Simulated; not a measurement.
According to the unnamed program at the PBEsol level (PAW), HfO2 in the fluorite structure (Fm-3m) relaxes to a = 5.044 Å. Hf has 8 nearest neighbours from 2.18 Å (cubic); O has 4 nearest neighbours from 2.18 Å (tetrahedral). Against the elements it lies at -3.45 eV/atom, with no fitted shifts.

The Kohn–Sham gap is 3.69 eV (direct). The valence maximum lies at X and the conduction minimum at X (3 equivalent valleys). The screened hybrid HSE06 puts the gap at 5.43 eV. Gap from PBEsol with spin–orbit coupling: 3.69 eV. The electron mass is 0.70, 0.70, 1.1 mₑ (principal values). The hole mass is 0.28, 3.0, 3.0 mₑ (principal values).

The bulk modulus is 264 GPa. The relaxed-ion elastic constants in GPa are C11 = 576, C12 = 109, C44 = 69.8. The elastic constants imply a Debye temperature near 493 K. Perturbation theory gives ε∞ = 5.38. Born charges are Hf +5.56, O -2.78 e.

This is a known high-temperature phase of the composition, computed here at zero pressure and temperature. Symmetry was held in the PBEsol relaxation; whether a distortion lowers the energy is not shown. The run is not spin-polarised. The references are the lowest solids computed at this level, not always the standard phases (solids in place of the gases). Scalar-relativistic: spin–orbit coupling is off unless named, which matters more the heavier the elements.

Potentials: the later of the program's two PAW sets.
